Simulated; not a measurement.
Ga2S3:
```cif
data_Ga4S6
_chemical_formula_sum 'Ga4 S6'
_space_group_name_H-M_alt 'Imm2'
_space_group_IT_number 44
_space_group_name_Hall 'I 2 -2'
_cell_length_a 3.67593
_cell_length_b 11.13282
_cell_length_c 5.35869
_cell_angle_alpha 90.000
_cell_angle_beta 90.000
_cell_angle_gamma 90.000
loop_
_atom_site_label
_atom_site_type_symbol
_atom_site_symmetry_multiplicity
_atom_site_Wyckoff_symbol
_atom_site_fract_x
_atom_site_fract_y
_atom_site_fract_z
_atom_site_occupancy
Ga1 Ga 4 d 0.00000 0.15921 0.00702 1
S1 S 4 d 0.00000 0.33400 0.24244 1
S2 S 2 a 0.00000 0.00000 0.25108 1
```
(The calculation used a cell of 5 atoms; values per cell refer to that cell.)

Relaxed at zero pressure with the unnamed program at the r²SCAN level (PAW).

### Question
The volume is raised by 9 % and shape and atoms relax at that volume. What pressure results, and how do the axes share the change?

### Answer
-2.4 GPa; a 1.7 %, b 2.5 %, c 4.6 %; the energy rises by 16 meV/atom.

### Question
The gap sampled on the k-mesh is 1.96 eV before. And after?

### Answer
1.78 eV.

### Question
Give the new structure.

### Answer

Space group Imm2 (No. 44); a = 3.7370 Å, b = 11.4158 Å, c = 5.6030 Å, α = β = γ = 90.00°

| atom | site | symmetry | x | y | z |
|---|---|---|---|---|---|
| Ga | 4d | m.. | 0.0000 | 0.1605 | 0.0057 |
| S | 4d | m.. | 0.0000 | 0.3258 | 0.2553 |
| S | 2a | mm2 | 0.0000 | 0.0000 | 0.2280 |

The phase is kept; no other phase was compared at this pressure.

The first step of the workflow began from a Materials Project structure, measured or hypothetical; the Crystallography Open Database copy checked does not list it. COD files the formula under space group No. 9. Its standing as an ambient phase is unchecked. Symmetry was held in the r²SCAN relaxation; whether a distortion lowers the energy is not shown. Spin–orbit coupling is left out wherever it is not named.

Potentials: the later of the program's two PAW sets.
